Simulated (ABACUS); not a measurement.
A self-consistent single point of TiSi₂ (C2, 6 atoms in the cell; from Materials Project mp-2582, changed as shown) with ABACUS.

Method: LDA (PW92), numerical atomic orbitals DZP (confined pseudo-atomic orbitals with Gaussian additions; energy shift 0.01 Ry), PseudoDojo 0.4 standard norm-conserving LDA (tails mended) pseudopotentials run with ABACUS 3.10.1.

The change in words: atom 2 moved by -0.04 angstrom along y. Reference geometry (Fddd):
```xyz
6
Lattice="0.0000 4.1175 4.2629 2.3895 0.0000 4.2629 2.3895 4.1175 0.0000" Properties=species:S:1:pos:R:3 pbc="T T T"
Ti     2.3895     4.1175     4.2629
Ti     3.5843     6.1763     6.3944
Si     2.3895     6.8963     4.2629
Si     2.3895     1.3388     4.2629
Si     1.1948     3.3975     2.1315
Si     1.1948     0.7200     2.1315
```

Reference input (self-consistent single point, DFT, LDA (PW92), numerical atomic orbitals DZP (confined pseudo-atomic orbitals with Gaussian additions; energy shift 0.01 Ry), PseudoDojo 0.4 standard norm-conserving LDA (tails mended) pseudopotentials): basis = DZP numerical atomic orbitals, energy shift 0.01 Ry; KPT = Gamma 6 6 6 0 0 0; basis_type = lcao; dft_functional = PWLDA; ecutwfc = 100 Ry; smearing_method = gaussian; smearing_sigma = 0.0146997 Ry; potentials = PseudoDojo 0.4 standard norm-conserving LDA (tails mended); symmetry = 1; symmetry_prec = 1e-05; ks_solver = genelpa; scf_nmax = 100. This run's input differs from it in these lines:

```diff
@@ -45,3 +45,3 @@
    0.5000000000    0.5000000000    0.5000000000 1 1 1
-   0.7500000000    0.7500000000    0.7500000000 1 1 1
+   0.7451430000    0.7548570000    0.7451430000 1 1 1
```

Log, with long lists cut:

```
 SELF-CONSISTENT
 -------------------------------------------

                  longest orb rcut (Bohr) = 8
   longest nonlocal projector rcut (Bohr) = 1.94
                     search radius (Bohr) = 19.9

                          real space grid = [ 72, 60, 60 ]
                                 init_chg = atomic

 LCAO ALGORITHM --------------- ION=   1  ELEC=   1--------------------------------

 Density error is 0.0525571523341
 E_KohnSham     -271.7187562640      -3696.9233386639
 E_Fermi        0.9222920935         12.5484276923

 LCAO ALGORITHM --------------- ION=   1  ELEC=   2--------------------------------

   [... lines left out ...]

   [... 7 blocks of this kind left out ...]

 LCAO ALGORITHM --------------- ION=   1  ELEC=  10--------------------------------

 Density error is 5.47282621816e-07
 E_KohnSham     -271.7258945798      -3697.0204604332
 E_Fermi        0.9164007353         12.4682716514

 LCAO ALGORITHM --------------- ION=   1  ELEC=  11--------------------------------

 Density error is 6.17838367352e-08
 E_KohnSham     -271.7258945799      -3697.0204604341
 E_KS(sigma->0) -271.7245369967      -3697.0019895670
 E_entropy(-TS) -0.0027151664        -0.0369417343
 E_Fermi        0.9164005633         12.4682693115
 charge density convergence is achieved
 final etot is -3697.0204604 eV
 EFERMI = 12.468269312 eV

 STATE ENERGY(eV) AND OCCUPATIONS    NSPIN == 1
   [... 27 lines left out ...]

 TOTAL-FORCE (eV/Angstrom)
                       Ti1         0.0000000000        -0.0302787223         0.0000000000
                       Ti2         0.0000000000         0.3496519920         0.0000000000
                       Si1         0.0000000000        -0.1818262280         0.0000000000
                       Si2         0.0000000000         0.0686997212         0.0000000000
                       Si3         0.0000000000         0.0119480458         0.0000000000
                       Si4         0.0000000000        -0.2181948086         0.0000000000

 TOTAL-STRESS (KBAR)
       -33.5416571584         0.0000000000        -5.3774457074
         0.0000000000       -33.2763348062        -0.0000000000
        -5.3774457074         0.0000000000       -49.4495416684
 TOTAL-PRESSURE: -38.755845 KBAR

 --------------------------------------------
 !FINAL_ETOT_IS -3697.0204604341015511 eV
 --------------------------------------------
```

The run converged in 11 iterations. Against the reference run the free energy goes up by 1.2 meV/atom, the pressure hardly changes (-3.91 to -3.88 GPa) and the largest force goes from 0.123 to 0.350 eV/Å.

The atom-centred basis is finite, which shifts total energies, pressures and forces against plane waves. The structure comes from a collection of computed structures, made at another level of theory; the collection holds predicted forms beside known ones. No clean gap shows at this smearing width and mesh (spacing up to 0.28 Å⁻¹); the mesh is coarse for partly filled bands, so the values carry mesh errors.

Cost on one core: very roughly 80 core-seconds.

The atomic orbitals were generated for these runs; they are not ABACUS's published sets and were checked against plane waves on a few crystals only.

“Tails mended”: in these copies of the files the far tail of each local potential was reset to the Coulomb form.
